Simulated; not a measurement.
## Varying the input for ScRu3

All trials start from this input:

```yaml
crystal:
  lattice:
    - [3.938437, 0.0, 0.0]
    - [0.0, 3.938437, 0.0]
    - [0.0, 0.0, 3.938437]
  atoms:
    - { symbol: Sc, position: [0.0, 0.0, 0.0] }
    - { symbol: Ru, position: [0.0, 0.5, 0.5] }
    - { symbol: Ru, position: [0.5, 0.0, 0.5] }
    - { symbol: Ru, position: [0.5, 0.5, 0.0] }
basis:
  ecutwfc: 420
kpoints:
  mp_grid: { grid: [4, 4, 4] }
hamiltonian:
  xc: pbe
scf:
  occupations: { method: gaussian, width: 0.1 }
output:
  forces: true
  stress: true
  eigenvalues: true
```

Command:

```bash
dft run input.yaml --threads 1 --pin off --max-ram 1331MiB --backend cpu --events-out ev --progress --plain --runs-dir out
```

The run converges in 6 SCF iterations on 10 irreducible k-points: pressure -1.56 GPa, no gap.

These settings were drawn at random to show what each does; none of the numbers is a converged property of the crystal. Each trial's input is given as a difference from the reference's; energies are extrapolated to zero smearing where there is one, and pressure is positive in compression.

Problem. Trial 1:

```diff
-basis:
-  ecutwfc: 420
+basis: {}
 scf:
+  eigensolver: { mixed_precision: false }
+  max_iter: 82
```

How does this run end?

Solution. The run converges in 6 SCF iterations on 10 irreducible k-points: the reference's energy to 0.01 meV per atom, pressure -1.56 GPa, no gap.

Problem. Trial 2:

```diff
 crystal:
   atoms:
-    - { symbol: Sc, position: [0.0, 0.0, 0.0] }
-    - { symbol: Ru, position: [0.0, 0.5, 0.5] }
-    - { symbol: Ru, position: [0.5, 0.0, 0.5] }
-    - { symbol: Ru, position: [0.5, 0.5, 0.0] }
+    - { symbol: Sc, position: [0.0, 0.0, 0.0], spin: 1.0 }
+    - { symbol: Ru, position: [0.0, 0.5, 0.5], spin: 1.0 }
+    - { symbol: Ru, position: [0.5, 0.0, 0.5], spin: 1.0 }
+    - { symbol: Ru, position: [0.5, 0.5, 0.0], spin: 1.0 }
 kpoints:
-  mp_grid: { grid: [4, 4, 4] }
+  mp_grid: { grid: [1, 1, 1], shift: [0.04, 0.41, 0.1] }
 hamiltonian:
-  xc: pbe
+  xc: lda
 scf:
+  lower_state_search: "off"
+  mixing: { algorithm: anderson, ndim: 6, preconditioner: kerker }
+  max_iter: 100
 output:
+  populations: true
+magnetization:
+  spin_polarized: true
+  magnetic_field: 300
```

What happens?

Solution. The run converges in 29 SCF iterations on 1 irreducible k-point: pressure -9.81 GPa, cell moment 3.00 μB (in the typed magnetic field). 

Problem. Trial 3:

```diff
 basis:
-  ecutwfc: 420
+  ecutwfc: 220
+  ecutrho_ratio: 3
+accuracy: low
```

What does the program give?

Solution. The run converges in 8 SCF iterations on 10 irreducible k-points: energy 3.60 eV per atom above the reference, pressure 17.91 GPa (unreliable at so low a cutoff), no gap. It warns that the cutoff lies under the recommended one, 420 eV for these potentials.

Problem. Trial 4:

```diff
 basis:
-  ecutwfc: 420
+  ecutwfc: "16 Ha"
 scf:
+  mixing: { ndim: 6, preconditioner: none }
+  initial_density: { chi_scale: 0, normalization: atom }
+  max_iter: 100
```

What does the program give?

Solution. The run converges in 13 SCF iterations on 10 irreducible k-points: energy 0.31 meV per atom below the reference, pressure -1.56 GPa, no gap.

Problem. Trial 5:

```diff
 basis:
-  ecutwfc: 420
+  ecutwfc: "10 Ha"
 hamiltonian:
+  hubbard: { sites: [{ species: Ru, l: d, u_eff: 7.3 }], projectors: atomic }
 scf:
+  n_extra_bands: 0
+  max_iter: 52
 output:
+  optics: { e_range: [0, 10], sigma: 0.2 }
```

What happens?

Solution. The program refuses the input:

```text
Error: inconsistent input (scf.n_extra_bands, scf.occupations.method): n_bands = 30 leaves no empty band above the 30 bands per channel that the deck's 59 electrons occupy, and the occupations search for the Fermi level (a smearing at a finite width, or tetrahedra): a level found among occupied bands alone can fill a metal as an insulator …
```

Problem. Trial 6:

```diff
 kpoints:
-  mp_grid: { grid: [4, 4, 4] }
+  mp_grid: { grid: [1, 4, 4] }
 scf:
+  max_iter: 80
+  convergence: { dr2_threshold: "1e-6 eV" }
```

How does this run end?

Solution. The run converges in 6 SCF iterations on 6 irreducible k-points: energy 527 meV per atom below the reference, pressure -8.57 GPa, no gap. It warns that the SCF threshold is loose for the forces; that the SCF threshold is loose for the stress; that the mesh lowers the symmetry.

Wall times with 4 atoms in the input, where recorded: PBE single point (5 runs), 1.9 to 3.9 s each; LDA single point, 3.1 s. They ran on one thread (processor not recorded). The times give a sense of scale, and aren't a controlled comparison. The program was a development build.
